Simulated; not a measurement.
An input for a plane-wave PAW code:

```yaml
crystal:
  lattice:
    - [4.081671888, -1.0e-10, 0.0]
    - [-2.0408359439, 3.534831545, 0.0]
    - [0.0, 0.0, 5.399008842]
  atoms:
    - { symbol: Ra, position: [0.0, 0.0, 0.0] }
    - { symbol: Si, position: [0.3333333333, 0.6666666667, 0.4449306251] }
    - { symbol: Si, position: [0.6666666667, 0.3333333333, 0.5550693749] }
basis:
  ecutwfc: 600
  ecutrho_ratio: 5
kpoints:
  mp_grid: { grid: [10, 10, 6] }
hamiltonian:
  xc: pbesol
scf:
  occupations: { method: gaussian, width: 0.05 }
output:
  forces: true
  stress: true
  eigenvalues: true
relax:
  f_tol: 0.01
  max_steps: 40
  cell: { stress_tol: 0.1, fix: [volume] }
```

Launched as:
```sh
dft run input.yaml --threads 4 --pin off --max-ram 8192MiB --backend cpu --events-out ev --progress --plain --runs-dir out
```

The start was a prototype's sites filled with these elements, not a measured cell.

Output, machine lines left out:

```
Pseudopotentials: kind: paw
Pseudopotential: Ra, paw, valence charge 20, recommended cutoff 540 eV (normal), Ra.paw
Pseudopotential: Si, paw, valence charge 4, recommended cutoff 420 eV (normal), Si.paw
Crystal: 3 atoms, lattice volume = 77.897 Å³
Basis set: ecut = 600 eV, 2607 PW (Γ), exchange–correlation on 80×80×100 points (8 copies of the dense FFT grid, shifted against one another)
Bands: 18, of which v1, the nominal top of the filled ones, is band 14 counted from 1 (13 counted from 0)
Symmetry: 12 space group operations
Space group: P-3m1 (ITA 164), of the structure as read, at distance tolerance 4.3e-5 Å
k-points: 72 of 600
Initial density: superposition of atomic densities (chi_scale 0.1, normalization cell, long waves kept (reshape's long-wave potential 0.00 eV rms))
Initial wavefunctions: pseudopotential atomic-orbital guess
Functional: x = pbesol(κ = 0.804, μ = 0.12346), c = pbesol(β = 0.046)
```

```
SCF iter   1: F=—  HF=-16429.645069 eV  |F-HF|=—  |Δ(HF+E_count)|=         —  Δρ=2.73e-2  dr2=1.34e0  ethr=3.10e-3  ⟨swp⟩=7.0  Hψ=7572  notcnv=0
SCF iter   2: F=—  HF=-16429.328936 eV  |F-HF|=—  |Δ(HF+E_count)|=   3.16e-1  Δρ=1.51e-2  dr2=3.02e-1  ethr=3.10e-3  ⟨swp⟩=3.0  Hψ=2324  notcnv=0  defer=2
SCF iter   3: F=—  HF=-16429.249800 eV  |F-HF|=—  |Δ(HF+E_count)|=   7.91e-2  Δρ=2.33e-3  dr2=6.26e-3  ethr=1.08e-3  ⟨swp⟩=3.1  Hψ=2115  notcnv=0  defer=3
SCF iter   4: F=—  HF=-16429.249547 eV  |F-HF|=—  |Δ(HF+E_count)|=   2.53e-4  Δρ=6.18e-4  dr2=4.23e-4  ethr=2.23e-5  ⟨swp⟩=2.2  Hψ=2254  notcnv=0  defer=2
SCF iter   5: F=—  HF=-16429.249540 eV  |F-HF|=—  |Δ(HF+E_count)|=   6.82e-6  Δρ=1.24e-4  dr2=1.50e-5  ethr=1.51e-6  ⟨swp⟩=2.2  Hψ=1872  notcnv=0  defer=2
SCF iter   6: F=—  HF=-16429.249544 eV  |F-HF|=—  |Δ(HF+E_count)|=   4.22e-6  Δρ=2.85e-5  dr2=4.11e-7  ethr=5.36e-8  ⟨swp⟩=2.0  Hψ=1640  notcnv=0  defer=2
SCF iter   7: F=-16429.249544 eV  HF=-16429.249544 eV  |F-HF|=1.98e-9  |Δ(HF+E_count)|=   7.01e-8  Δρ=4.26e-6  dr2=1.38e-8  ethr=3.57e-10  ⟨swp⟩=7.1  Hψ=7239  notcnv=0
SCF 1 converged in 7 iterations: F = -16429.249544 eV  dr2 = 1.38e-8
relax step   1: F+E_penalty+E_count = -16429.24954438 eV  Δ(F+E_penalty+E_count) = +0.000e0 eV  max|allowed force component| = 9.712e-3 eV/Å  Δτ_max = 0.0000 Å  P = -0.159 GPa  Ω = 77.897 Å³  fix = [volume]  reactions: volume -0.159 GPa  (7 SCF iters, dr2 threshold 1.00e-7 eV, accepted)
SCF iter   1: F=—  HF=-16429.251945 eV  |F-HF|=—  |Δ(HF+E_count)|=         —  Δρ=4.61e-4  dr2=2.41e-4  ethr=8.72e-7  ⟨swp⟩=2.4  Hψ=9039  notcnv=0
...
SCF 2 converged in 4 iterations: F = -16429.251869 eV  dr2 = 1.73e-7
SCF 3 converged in 5 iterations: F = -16429.252569 eV  dr2 = 9.64e-9
SCF 4 converged in 5 iterations: F = -16429.252621 eV  dr2 = 2.18e-10
...
SCF iter   1: F=—  HF=-16429.252625 eV  |F-HF|=—  |Δ(HF+E_count)|=         —  Δρ=7.73e-6  dr2=1.16e-9  ethr=5.13e-8  ⟨swp⟩=4.3  Hψ=11852  notcnv=0
SCF iter   2: F=—  HF=-16429.252621 eV  |F-HF|=—  |Δ(HF+E_count)|=   4.81e-6  Δρ=3.95e-6  dr2=4.07e-10  ethr=4.14e-12  ⟨swp⟩=3.8  Hψ=3461  notcnv=0
SCF iter   3: F=-16429.252621 eV  HF=-16429.252621 eV  |F-HF|=3.64e-12  |Δ(HF+E_count)|=   2.14e-8  Δρ=1.27e-7  dr2=1.46e-11  ethr=1.00e-12  ⟨swp⟩=5.4  Hψ=6956  notcnv=0
SCF 5 converged in 3 iterations: F = -16429.252621 eV  dr2 = 1.46e-11
```

```
SCF converged after 3 iterations
Free energy (F): -16429.252621 eV
E sigma→0 (E₀):  -16429.251754 eV
Entropy (-TS):   -0.001734 eV (-0.578 meV/atom)
Fermi energy:    10.445453 eV
--- Forces (eV/Å), atoms counted from 1 ---
  atom   1  Ra     0.00000000     0.00000000     0.00000000
  atom   2  Si     0.00000000     0.00000000    -0.00227886
  atom   3  Si     0.00000000     0.00000000     0.00227886
--- Stress (GPa, compression-positive) ---
       -0.010046       0.000000       0.000000
        0.000000      -0.010046       0.000000
        0.000000       0.000000      -0.027902
  P = ⅓ Tr σ = -0.0160 GPa (-0.160 kbar)
--- Relaxed structure (4 steps of the walk, 4 accepted, 1 SCFs on fresh bases) ---
  F+E_penalty+E_count = -16429.25262067 eV   max|allowed force component| = 2.279e-3 eV/Å   (the final SCF, on the basis selected at the relaxed cell)
  cell:  # Å, volume = 77.8970 Å³
    - [4.05627, 0.00000, 0.00000]
    - [-2.02813, 3.51283, 0.00000]
    - [0.00000, 0.00000, 5.46685]
  atoms:
    - { symbol: Ra, position: [0.00000, 0.00000, 0.00000] }
    - { symbol: Si, position: [0.33333, 0.66667, 0.44159] }
    - { symbol: Si, position: [0.66667, 0.33333, 0.55841] }
```

In short (PBEsol): energy lowered by 1.0 meV/atom, pressure 0.0 GPa, gap on the mesh zero (metallic).

Total energies depend on the potentials used, so only differences within one code and one set of settings carry meaning.

No spin–orbit coupling, a notable omission for heavy elements.

The PBEsol fixed-volume relaxation behind this (3 atoms in its input) took 63 s of wall time on 4 threads (processor not recorded). The program was a development build.
